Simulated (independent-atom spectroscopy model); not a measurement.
Simulated ion backscattering from a thin film (Rutherford cross sections with L'Ecuyer screening, mean atomic weights, no energy loss or resonances); ideal resolution, and atoms about as light as the ion give no peak. Conditions: 2 MeV ⁴He ions, scattering angle 170°.

Q: Which composition gives this spectrum?

```csv
energy (keV),relative intensity
725,15.7
995,47.4
1527,100.0
```

In this model the signal per atom, relative to the largest, is 0.0783 for the peak at 725, 0.158 for the peak at 995, 1.00 for the peak at 1527.

A. NaCo₃O₄
B. Na₃Co₂O₄
C. Na₃CoO₂
D. Na₈CoO₆

A: C. Assignments: 725 O, 995 Na, 1527 Co. Intensity over signal per atom gives O 15.7/0.0783 ≈ 200, Na 47.4/0.158 ≈ 300, Co 100.0/1.00 ≈ 100, in the ratio 2 : 3 : 1.
